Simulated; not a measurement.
Consider the following.

Relaxed CdI₂ (CdI2 type):

```yaml
crystal:
  lattice:
    - [4.24651, 0.00000, 0.00000]
    - [-2.12326, 3.67759, 0.00000]
    - [0.00000, 0.00000, 6.89622]
  atoms:
    - { symbol: Cd, position: [0.00000, 0.00000, 0.00000] }
    - { symbol: I, position: [0.33333, 0.66667, 0.24938] }
    - { symbol: I, position: [0.66667, 0.33333, 0.75062] }
```

Two-dimensional scan of atom 2 (I, nearest neighbour Cd at 2.995 Å; its periodic images, 4.2 Å or more away, move with it): u runs along (1.000, 0.000, 0.000), v along (0.000, 1.000, 0.000) (Cartesian). Cell and other atoms are fixed.

These are r2SCAN+rVV10 (plane waves to 500 eV, PAW, scalar-relativistic) values and carry that method's errors. k mesh 7×7×4 (Γ-centred), Fermi-Dirac smearing 0.05 eV. Energies are smeared free energies. Points where atoms come too close for the PAW data are left out (x in tables, blank in figures). CdI2 was relaxed with its symmetry unable to fall. Spin-orbit coupling is left out, though I is heavy. ΔE is measured from the undisplaced structure. Axes are in Å.

The scan covers u from -0.990 to 0.990 Å in 7 points and v from -0.990 to 0.990 Å in 7 points.

Task: Is the undisplaced position a minimum, a maximum or a saddle of this map?

Result: A minimum.

Task: What are the two principal curvatures of the energy at the centre?

Result: 1.3 eV/Å², isotropic.

(For displaced atoms, the force is minus the slope of the energy, and its curvature is a force constant, which sets phonon frequencies.)
